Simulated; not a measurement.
# Is this Te2RuSe6 stable against decomposition?

Method: DFT PBE, scalar-relativistic, plane waves, PAW. Settings: cutoff 420 eV, Γ-centred meshes spaced at most about 0.3 Å⁻¹, and about 0.25 Å⁻¹ or finer for metals (2π included), Gaussian smearing. No spin polarisation.

Formation energies are uncorrected and refer to the elements' standard structures at the same level.

All energies are static (0 K, no zero-point motion). Weakly bound directions are ill-defined at this level, which has no dispersion term (Te2RuSe6 Fm-3m, TeSe2 C2). These runs have no spin–orbit coupling, which can matter for Te. The reference forms of Se and Te are held partly by dispersion forces, which this level lacks.

The competitors are the elements and 5 reference phases of this chemical system (from databases or known types: RuSe2, Te2Ru, Te3Se, TeSe, TeSe2), relaxed at the same level; other known phases may be missing.

The candidate was reached from: random cell.

```yaml
crystal:
  lattice:
    - [0.00000, 4.67684, 4.67684]
    - [4.67684, 0.00000, 4.67684]
    - [4.67684, 4.67684, 0.00000]
  atoms:
    - { symbol: Te, position: [0.25000, 0.25000, 0.25000] }
    - { symbol: Te, position: [0.75000, 0.75000, 0.75000] }
    - { symbol: Ru, position: [0.00000, 0.00000, 0.00000] }
    - { symbol: Se, position: [0.25993, 0.74007, 0.74007] }
    - { symbol: Se, position: [0.74007, 0.25993, 0.25993] }
    - { symbol: Se, position: [0.74007, 0.25993, 0.74007] }
    - { symbol: Se, position: [0.25993, 0.74007, 0.25993] }
    - { symbol: Se, position: [0.74007, 0.74007, 0.25993] }
    - { symbol: Se, position: [0.25993, 0.25993, 0.74007] }
```

Q: Where does it stand against these competitors?

A: Not stable. Its formation energy is 0.332 eV/atom. The lowest competing mixture at this composition is this:

```tsv
phase	space group	source	share of atoms	ΔE_f (eV/atom)
RuSe2	Pa-3 (No. 205)	COD	0.3333	-0.416
TeSe2	C2 (No. 5)	Materials Project	0.6667	-0.010
```

The mixture lies at -0.145 eV/atom, and the candidate lies 0.48 eV/atom above it. The candidate matches no cell in the subsets of the Crystallography Open Database and the Materials Project at hand. The margin is far too high for a likely synthesis.
